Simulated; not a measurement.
NiN$_{2}$ in space group P4/mbm (No. 127; Ni on 2a, N on 4h) at seven volumes, plane-wave PAW PBEsol, shape and atoms relaxed at each. One row is withheld.

```json
[
 {"V (Å³/atom)": "7.515", "P (GPa)": "18.78"},
 {"V (Å³/atom)": "7.762", "P (GPa)": "11.28"},
 {"V (Å³/atom)": "8.010", "P (GPa)": "5.08"},
 {"V (Å³/atom)": "8.258", "P (GPa)": "0.00"},
 {"V (Å³/atom)": "8.506", "P (GPa)": "?"},
 {"V (Å³/atom)": "8.753", "P (GPa)": "-7.56"},
 {"V (Å³/atom)": "9.001", "P (GPa)": "-10.37"}
]
```

Q: Fit the shown pressures and predict the withheld one.

A: Third-order Birch–Murnaghan: P = (3/2)B₀(x^(7/2) − x^(5/2))[1 + (3/4)(B′ − 4)(x − 1)] with x = (V₀/V)^(2/3). Least squares on the six rows gives V₀ = 8.258 Å³/atom, B₀ = 153.1 GPa, B′ = 5.59. At V = 8.506, x = 0.9805 and P = -4.17 GPa. The run itself gave -4.14 GPa.

The start of the workflow was typed in or built on a structure type; neither database checked (COD, Materials Project) lists it. Its standing as an ambient phase is unchecked. The PBEsol relaxation kept the symmetry of its start. At this level the phase is dynamically unstable (imaginary phonons). The workflow began spin-polarised and lost its moments. The volume moved by 24 % from the start of the relaxation. Its formation energy is positive at this level, so the cell may be metastable or incomplete.

Potentials: the earlier of the program's two PAW sets. The files were generated under PBE; for other functionals the program regenerates the frozen cores, and for LDA and PBEsol the local potential too.
